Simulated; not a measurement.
ZnS (rock salt, Fm-3m), a = b = c = 5.034 Å, α = β = γ = 90.00°; the cell used has 2 atoms.

Relaxed with PBE+D3(BJ).

Problem. Which orbitals make up the states near the Fermi level at the PBE+D3(BJ) level (PAW)?

Solution. Within 0.5 eV of the Fermi level: S 3p 85 %, Zn 3d 7 %, Zn 4s 5 %. Projections are on Löwdin-orthogonalised atomic valence shells; empty p or d shells of many metals are not among them.

Problem. Tabulate the density of states.

Solution. States/eV per cell of 2 atoms, in 0.25 eV bins, energy from the Fermi level.

```tsv
E (eV)	total	Zn 3d	S 3p	Zn 4s
-7.85	0.00	0.00	0.00	0.00
-7.60	0.00	0.00	0.00	0.00
-7.35	0.17	0.08	0.07	0.03
-7.10	0.93	0.52	0.30	0.11
-6.85	3.79	2.77	0.79	0.20
-6.60	14.20	12.91	1.17	0.06
-6.35	8.80	8.50	0.28	0.01
-6.10	11.16	10.99	0.09	0.01
-5.85	0.93	0.83	0.04	0.00
-5.60	0.00	0.00	0.00	0.00
-5.35	0.88	0.41	0.31	0.15
-5.10	1.29	0.42	0.61	0.22
-4.85	1.80	0.44	1.00	0.28
-4.60	1.51	0.34	0.81	0.24
-4.35	0.70	0.14	0.38	0.10
-4.10	0.69	0.10	0.42	0.09
-3.85	0.76	0.09	0.52	0.09
-3.60	0.80	0.08	0.57	0.08
-3.35	0.85	0.07	0.63	0.08
-3.10	0.91	0.07	0.70	0.07
-2.85	1.02	0.07	0.82	0.07
-2.60	1.20	0.07	1.01	0.05
-2.35	1.22	0.07	1.04	0.05
-2.10	1.21	0.07	1.03	0.04
-1.85	1.20	0.07	1.04	0.03
-1.60	1.20	0.07	1.04	0.02
-1.35	1.20	0.07	1.05	0.02
-1.10	1.21	0.07	1.06	0.01
-0.85	1.22	0.07	1.09	0.01
-0.60	1.20	0.08	1.08	0.01
-0.35	1.17	0.08	1.06	0.00
-0.10	0.79	0.06	0.70	0.02
0.15	0.05	0.00	0.01	0.04
0.40	0.08	0.00	0.01	0.06
0.65	0.10	0.00	0.02	0.07
0.90	0.13	0.00	0.02	0.08
1.15	0.16	0.00	0.03	0.10
1.40	0.19	0.00	0.04	0.11
1.65	0.22	0.00	0.05	0.13
1.90	0.26	0.00	0.06	0.14
2.15	0.30	0.00	0.07	0.16
2.40	0.35	0.00	0.08	0.18
2.65	0.40	0.00	0.10	0.20
2.90	0.47	0.00	0.12	0.22
3.15	0.55	0.00	0.14	0.25
3.40	0.71	0.01	0.19	0.31
3.65	0.86	0.01	0.23	0.36
3.90	0.69	0.00	0.14	0.25
4.15	0.89	0.00	0.15	0.27
4.40	0.87	0.00	0.13	0.25
4.65	0.42	0.00	0.07	0.13
```

This is a known high-pressure phase of the composition, computed here at zero pressure and temperature. The PBE+D3(BJ) relaxation kept the symmetry of its start; its stability against distortions is not shown here.

Potentials: the later of the program's two PAW sets.
